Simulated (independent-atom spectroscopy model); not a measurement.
**X-ray fluorescence of RbMnO₄**

Material: RbMnO₄, density 3.338 g/cm³ (from a DFT-relaxed cell). Calculated with the Sherman equation for a thick sample under monochromatic light: primary fluorescence only, ideal detector. Only a fixed set of main lines is modelled (Kα, Kβ; from Sc Lℓ, Lη, Lα, Lβ1-4,6,15, Lγ1-3; from Gd Mα and Mβ, which are rough), and Siegbahn partners within 80 eV are merged at their weighted mean. Lines under 1 keV or 0.3 % are left out.

Input settings:

```yaml
task: "xrf"
elements: ["Rb", "Mn", "O"]
counts: [1, 1, 4]
density: 3.338   # g/cm^3
photon_energy: 59.54   # keV
incidence_angle: 45   # deg
take_off_angle: 45   # deg
```

Conditions: 59.54 keV photons, incidence 45°, take-off 45° from the surface.

```csv
energy (keV),assignment,relative intensity,depth (μm)
5.895,"Mn Kα1,2",2.4,16
6.490,"Mn Kβ1,3",0.42,21
13.375,"Rb Kα1,2",100.0,67
14.958,"Rb Kβ1,3",20.7,89
15.185,Rb Kβ2,2.5,92
```

The depth is the 1/e sampling depth of each line in this geometry.

Q: How do the shares of the listed intensity compare with the atomic fractions?

A: Rb: 97.7 % of the intensity, 16.7 % of the atoms; Mn: 2.3 % of the intensity, 16.7 % of the atoms. Excitation, fluorescence yield and absorption in the matrix differ from line to line. No peak is listed for O (not excited, outside the range or under the cut).
